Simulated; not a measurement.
Infrared lines of transverse zone-centre modes from LDA (plane waves, PAW):

| ω (cm⁻¹) | relative intensity |
|---|---|
| 271 | 22 |
| 312 | 29 |
| 413 | 100 |
| 518 | 41 |
| 739 | 38 |
| 891 | 48 |

Question: Which compound is it?
A. SiGeO3, P4mm (Si on 1b, Ge on 1a, O on 2c, O on 1b)
B. BaTiO3, P4mm (Ba on 1b, Ti on 1a, O on 2c, O on 1a)
C. BaTiO3, Amm2 (Ba on 2a, Ti on 2b, O on 4e, O on 2a)
D. HfO2, P4_2/nmc (Hf on 2a, O on 4d)

Answer: A, SiGeO3, P4mm (Si on 1b, Ge on 1a, O on 2c, O on 1b)

The start of the workflow was typed in or built on a structure type; neither database checked (COD, Materials Project) lists it. Its standing as an ambient phase is unchecked. The LDA relaxation kept the symmetry of its start. At this level the phase is dynamically unstable (imaginary phonons). A crystal of weakly bound units computed without a dispersion correction: the cell and the soft elastic constants depend strongly on that.

Potentials: the earlier of the program's two PAW sets. The files were generated under PBE; for other functionals the program regenerates the frozen cores, and for LDA and PBEsol the local potential too.
